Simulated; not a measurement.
Task: WO₃ in space group P4/nmm (No. 129; W on 2c, O on 2c, O on 4d) is relaxed with PBEsol in a plane-wave PAW code. What lattice parameters of the conventional cell result?

Result: a = 5.315 Å, c = 3.935 Å.

Task: Give the free coordinates with the occupied sites.

Result: In one choice of origin and axes:

```
atom  site  symmetry       x       y       z
----  ----  --------  ------  ------  ------
W       2c       4mm  0.0000  0.5000  0.0648
O       2c       4mm  0.5000  0.0000  0.4896
O       4d     ..2/m  0.2500  0.2500  0.0000
```

Task: Is it a metal or does it have a gap at this level?

Result: A gap of 0.58 eV.

The first step of the workflow began from a Materials Project structure, measured or hypothetical; the Crystallography Open Database files this formula in space group No. 129, but the cells were not matched. Its standing as an ambient phase is unchecked. Symmetry was held in the PBEsol relaxation. At this level the phase is dynamically unstable (imaginary phonons). No spin polarisation was allowed. No Hubbard U is applied. Scalar-relativistic: spin–orbit coupling is off unless named, which matters more the heavier the elements.

Potentials: the earlier of the program's two PAW sets. The files were generated under PBE; for other functionals the program regenerates the frozen cores, and for LDA and PBEsol the local potential too.
